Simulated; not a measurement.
Data:

SrN2:
```xyz
3
Lattice="-1.9028 1.9028 3.1363 1.9028 -1.9028 3.1363 1.9028 1.9028 -3.1363" Properties=species:S:1:pos:R:3 pbc="T T T"
Sr     0.0000     0.0000     0.0000
N      0.0000     0.0000     3.7579
N      0.0000     0.0000     2.5148
```

This is the r²SCAN-relaxed structure.

Q: All from DFT-r²SCAN with PAW potentials, unless another level is named. Give the electronic character.

A: metallic (no gap).

Q: And the density of states at the Fermi level?

A: 0.48 states/eV per atom (mean over ±0.08 eV).

Q: And the formation energy from the elements (no fitted shifts)?

A: -0.60 eV/atom.

Space group I4/mmm (MoSi2 or CaC2 type). The workflow started from a Materials Project entry (that database holds measured and hypothetical structures alike); the Crystallography Open Database copy checked does not list it. Its standing as an ambient phase is unchecked. The r²SCAN relaxation kept the symmetry of its start; its stability against distortions is not shown here. The references are the lowest solids computed at this level, not always the standard phases (solids in place of the gases). Scalar-relativistic: spin–orbit coupling is off unless named, which matters more the heavier the elements.

Potentials: the later of the program's two PAW sets.
